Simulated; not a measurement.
SiO$_{2}$ (rutile, space group No. 136) under volume change, plane-wave PAW PBE, shape and atoms relaxed at each volume.

| V (Å³/atom) | E − E(relaxed) (meV/atom) | P (GPa) | gap on the k-mesh (eV) |
|---|---|---|---|
| 7.320 | 64.7 | 31.52 | 6.57 |
| 7.561 | 26.9 | 19.06 | 6.01 |
| 7.802 | 6.3 | 8.63 | 5.51 |
| 8.044 | 0.0 | 0.00 | 5.05 |
| 8.285 | 5.5 | -6.98 | 4.65 |
| 8.526 | 20.2 | -12.43 | 4.31 |
| 8.768 | 42.1 | -16.42 | 4.04 |

Problem. How does the gap respond to pressure near equilibrium?

Solution. From the rows either side of zero pressure, dE_g/dP ≈ (5.51 − 4.65) eV / (8.63 + 6.98) GPa ≈ 55 meV/GPa (for the gap sampled on this mesh). The gap widens under compression.

Space group P4_2/mnm (rutile). This is a known high-pressure phase of the composition, computed here without temperature, at volumes around its zero-pressure cell. Symmetry was held in the PBE relaxation; its stability against distortions is not shown here.

Potentials: the earlier of the program's two PAW sets.
